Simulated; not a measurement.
**From the elastic tensor of MnZn at 15 GPa (stress–strain coefficients) to moduli and sound speeds**

These are results of DFT PBEsol, scalar-relativistic, plane waves, PAW, not measurements. Cutoff 420 eV, 14×14×14 k-points (Γ-centred), Gaussian smearing of 0.20 eV. Collinear spin, site moments 2.6, 0.0 μB.

Symmetry: Pm-3m, No. 221, cubic system. The conventional cell has a = 2.853 Å, b = 2.853 Å, c = 2.853 Å, α = 90.00°, β = 90.00°, γ = 90.00°. Mn (site symmetry m-3m) has 8 Zn at 2.47 Å as nearest neighbours. Zn (site symmetry m-3m) is surrounded by 8 Mn at 2.47 Å.

In a metal, frequencies and elastic constants depend on the k mesh and the smearing, soft modes and shear constants most. Other phases may be more stable at this pressure.

Relaxed-ion constants (GPa, on the Cartesian axes of the calculation):
```
222.9 196.7 196.7   0.0   0.0   0.0
196.7 222.9 196.7   0.0   0.0   0.0
196.7 196.7 222.9   0.0   0.0   0.0
  0.0   0.0   0.0 161.7   0.0   0.0
  0.0   0.0   0.0   0.0 161.7   0.0
  0.0   0.0   0.0   0.0   0.0 161.7
```

Density 8.607 g/cm³; 2 atoms in 23.21 Å³.

The values that follow are for a polycrystal of randomly turned grains, by Hill's mean where one number stands. In a crystal this anisotropic the Voigt and Reuss bounds lie far apart, so Hill's mean and the sound speeds and Debye temperature from it are rough.

```
Bulk modulus, Voigt / Reuss / Hill          : 205.4 / 205.4 / 205.4 GPa
Shear modulus, Voigt / Reuss / Hill         : 102.3 / 29.2 / 65.7 GPa
Young's modulus                             : 178 GPa
Poisson ratio                               : 0.355
Pugh ratio B/G                              : 3.12
Universal anisotropy index                  : 12.49
Longitudinal and transverse sound speeds    : 5836 and 2764 m/s
Debye temperature from the mean sound speed : 409 K
```

Cost: 1 run of about 3.1 core-minutes, on Arm Neoverse V1 (shared hosts).